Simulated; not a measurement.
Monolayer Ti2CFH (Janus MXene-type, P3m1 in the vacuum cell, 5 atoms) under equal strain ε along x and y, atoms relaxed, r²SCAN+D4 (plane waves, PAW). Strained cells keep the 5 atoms and the symmetry, so rippling over several cells is not allowed; words on stability below refer to the unstrained layer.

| ε (%) | tension xx (N/m) |
|---|---|
| -4 | -11.81 |
| -2 | -5.41 |
| 0 | 0.00 |
| 2 | ? |
| 4 | 9.14 |

Fit the shown tensions and predict the withheld one.

A parabola gives σ = 0.07 + 261.3ε + (-871)ε² N/m, whose slope estimates C11 + C12. At ε = 0.02 that is 4.95 N/m. The run itself gave 4.89 N/m.

The layer was typed in or built on a layer type; whether it exists free-standing was not checked. Symmetry was held in the r²SCAN+D4 relaxation; whether a distortion lowers the energy is not shown. No spin polarisation was allowed.

Potentials: the later of the program's two PAW sets.
